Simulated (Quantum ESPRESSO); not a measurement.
Field gradients of KNaMg₂F₆ from the PAW reconstruction of the field gradient on a scalar-relativistic PBE ground state (a modified build of Quantum ESPRESSO, JTH datasets). The input of pw.x:

```
&CONTROL
  calculation = 'scf'
  prefix = 'x'
  pseudo_dir = './pseudo'
  outdir = './out'
  tprnfor = .true.
/
&SYSTEM
  ibrav = 0
  nat = 10
  ntyp = 4
  ecutwfc = 60
  ecutrho = 240
  occupations = 'fixed'
  nbnd = 44
/
&ELECTRONS
  conv_thr = 1e-11
/
ATOMIC_SPECIES
K 39.098 K.GGA_PBE-JTH.UPF
Na 22.990 Na.GGA_PBE-JTH.UPF
Mg 24.305 Mg.GGA_PBE-JTH.UPF
F 18.998 F.GGA_PBE-JTH.UPF
CELL_PARAMETERS angstrom
    0.000000000000     3.967474500000     4.087701000000
    3.967474500000     0.000000000000     4.087701000000
    3.967474500000     3.967474500000     0.000000000000
ATOMIC_POSITIONS crystal
K      0.000000000000     0.000000000000     0.000000000000
Na     0.500000000000     0.500000000000     0.500000000000
Mg     0.250000000000     0.250000000000     0.250000000000
Mg     0.750000000000     0.750000000000     0.750000000000
F      0.500000000000     0.500000000000    -0.000000000000
F      0.000000000000     0.000000000000     0.500000000000
F      0.000000000000     0.500000000000     0.500000000000
F      0.500000000000    -0.000000000000    -0.000000000000
F      0.500000000000     0.000000000000     0.500000000000
F      0.000000000000     0.500000000000    -0.000000000000
K_POINTS automatic
5 5 5 0 0 0
```
The cell was made here from a computed Materials Project entry: strained by +2 % along the cube axis and by -1 % across it, atoms relaxed (PBE without dispersion, pw.x of Quantum ESPRESSO, symmetry kept). The parent is KNaMg2F6 in Fm-3m; whether this form has been observed was not checked. Stability against distortions was not tested.

Vzz is the sum of three terms, each taken along its main axis: the smooth valence density, the ions (nucleus and frozen core) with the augmentation charges of all other spheres, and the all-electron minus smooth density in the atom's own sphere. The split hangs on the datasets.  Cores are frozen. Against all-electron runs on small test molecules, this scheme's |Vzz| missed by −6 to +4 % (−29 % in KF) on F. Mg had no test against all-electron runs.

```
site                    smooth valence density  ions and other spheres  own sphere  Vzz (a.u.)
----------------------  ----------------------  ----------------------  ----------  ----------
Mg (atoms 3, 4)                          0.044                  -0.041           ?           ?
F1 (atoms 5, 6)                         -0.137                   0.215           ?           ?
F2 (atoms 7, 8, 9, 10)                  -0.163                   0.243           ?           ?
```

Task: Some entries are withheld; supply them.

Result: 
- Mg (atoms 3, 4), own sphere: 0.073
- Mg (atoms 3, 4), Vzz (a.u.): 0.076
- F1 (atoms 5, 6), own sphere: 0.360
- F1 (atoms 5, 6), Vzz (a.u.): 0.439
- F2 (atoms 7, 8, 9, 10), own sphere: 0.348
- F2 (atoms 7, 8, 9, 10), Vzz (a.u.): 0.429
